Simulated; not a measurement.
**TeAu: course of a relaxation**

Level of theory: DFT PBEsol, scalar-relativistic, plane waves, PAW. (420 eV cutoff, 12×12×12 k-mesh, Gaussian smearing of 0.10 eV, no spin polarisation)

What was changed in HgTe: Hg → Au on all its sites, cell and atoms relaxed.

A cell with an odd number of electrons and no spin polarisation is a metal by construction and may be lower with spin. Spin–orbit coupling is left out, which can shift energies with elements as heavy as these.

Command:

```bash
dft run input.yaml --threads 1 --pin off --max-ram 2560MiB --backend cpu --events-out ev --progress --plain --runs-dir out
```

Input:

```yaml
crystal:
  lattice:
    - [0.0, 3.2881556185, 3.2881556185]
    - [3.2881556185, 0.0, 3.2881556185]
    - [3.2881556185, 3.2881556185, 0.0]
  atoms:
    - { symbol: Au, position: [0.0, 0.0, 0.0] }
    - { symbol: Te, position: [0.25, 0.25, 0.25] }
basis:
  ecutwfc: 420
kpoints:
  mp_grid: { grid: [12, 12, 12] }
hamiltonian:
  xc: pbesol
scf:
  occupations: { method: gaussian, width: 0.1 }
output:
  forces: true
  stress: true
  eigenvalues: true
relax:
  adjacent_minimum: "off"
  f_tol: 0.01
  max_steps: 60
  cell: { stress_tol: 0.1 }
```

F is the free energy. Steps run on the plane waves of an earlier cell, but the last one, and at times one on the way, on a freshly chosen basis, so a repeated geometry can differ a little in energy.

Steps:

| step | F − F(1) (eV) | largest force component (eV/Å) | V (Å³/atom) | P (GPa) |
| --- | --- | --- | --- | --- |
| 1 | 0.0000 | 0.000 | 35.551 | -7.93 |
| 2 | -0.3613 | 0.000 | 30.601 | -2.71 |
| 3 | -0.3777 | 0.000 | 28.540 | 1.82 |
| 4 | -0.3854 | 0.000 | 29.333 | -0.16 |
| 5 | -0.3855 | 0.000 | 29.267 | 0.00 |
| 6 | -0.3834 | 0.000 | 29.267 | -0.01 |

Relaxed structure:

```cif
data_structure
_symmetry_space_group_name_H-M 'P 1'
_symmetry_Int_Tables_number 1
_cell_length_a 4.3582
_cell_length_b 4.3582
_cell_length_c 4.3582
_cell_angle_alpha 60.000
_cell_angle_beta 60.000
_cell_angle_gamma 60.000
_cell_volume 58.53
loop_
_atom_site_label
_atom_site_type_symbol
_atom_site_fract_x
_atom_site_fract_y
_atom_site_fract_z
_atom_site_occupancy
Au1 Au 0.00000 0.00000 0.00000 1
Te1 Te 0.25000 0.25000 0.25000 1
```

The structure is cubic, space group F-43m (No. 216). The conventional cell has a = 6.163 Å, b = 6.163 Å, c = 6.163 Å, α = 90.00°, β = 90.00°, γ = 90.00°. Au (site symmetry -43m) has 4 Te at 2.67 Å as nearest neighbours. Te (site symmetry -43m) is surrounded by 4 Au at 2.67 Å.

The run converged. The run took 86 s on 1 thread of Intel(R) Xeon(R) Platinum 8488C (Sapphire Rapids), with other jobs on the host, peak memory 0.5 GiB.